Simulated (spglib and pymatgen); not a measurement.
```cif
data_F8Hg4
_chemical_formula_sum 'Hg4 F8'
_space_group_name_H-M_alt 'Fm-3m'
_space_group_IT_number 225
_space_group_name_Hall '-F 4 2 3'
_cell_length_a 5.55636
_cell_length_b 5.55636
_cell_length_c 5.55636
_cell_angle_alpha 90.000
_cell_angle_beta 90.000
_cell_angle_gamma 90.000
loop_
_atom_site_label
_atom_site_type_symbol
_atom_site_symmetry_multiplicity
_atom_site_Wyckoff_symbol
_atom_site_fract_x
_atom_site_fract_y
_atom_site_fract_z
_atom_site_occupancy
Hg1 Hg 4 a 0.00000 0.00000 0.00000 1
F1 F 8 c 0.25000 0.25000 0.25000 1
```

Question: With the formal charges Hg +2, F -1, give the electrostatic site potentials and the Ewald energy per formula unit.

Answer: Ewald energy -30.16 eV per HgF2 (-2910 kJ/mol). Potentials: Hg (4a) -19.61 V, F (8c) 10.55 V (zero of potential: the cell average). This is the point-charge term alone, without repulsion, polarisation or covalency.

Coordinates from mp-8177 of the Materials Project (computed, not measured). Analysis: spglib and pymatgen, 0.01 Å.
